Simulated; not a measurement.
Ca₄Bi₂O in space group I4/mmm (No. 139; Ca on 4e, Ca on 4c, Bi on 4e, O on 2b) at seven volumes, r²SCAN (plane waves, PAW), shape and atoms relaxed at each. One row is withheld.

```
V (Å³/atom)  P (GPa)  gap on the k-mesh (eV)
-----------  -------  ----------------------
24.065          5.69                    1.02
24.858          3.49                    1.08
25.651             ?                       ?
26.445          0.00                    1.19
27.238         -1.37                    1.23
28.031         -2.53                    1.27
28.825         -3.52                    1.30
```

**Question.** Fit the shown pressures and predict the withheld one.

**Answer.** Third-order Birch–Murnaghan: P = (3/2)B₀(x^(7/2) − x^(5/2))[1 + (3/4)(B′ − 4)(x − 1)] with x = (V₀/V)^(2/3). Least squares on the six rows gives V₀ = 26.445 Å³/atom, B₀ = 49.23 GPa, B′ = 4.32. At V = 25.651, x = 1.0205 and P = 1.60 GPa. The run itself gave 1.61 GPa.

**Question.** Do the same for the gap.

**Answer.** A parabola in y = ln(V/V₀) gives E_g = 1.19 + (1.5)y + (-3)y² eV; at y = -0.0305 that is 1.14 eV. The run gave 1.14 eV.

The first step of the workflow began from a Materials Project structure, measured or hypothetical; the Crystallography Open Database copy checked does not list it. Its standing as an ambient phase is unchecked. The r²SCAN relaxation kept the symmetry of its start; whether a distortion lowers the energy is not shown. Spin–orbit coupling is left out wherever it is not named.

Potentials: the later of the program's two PAW sets.
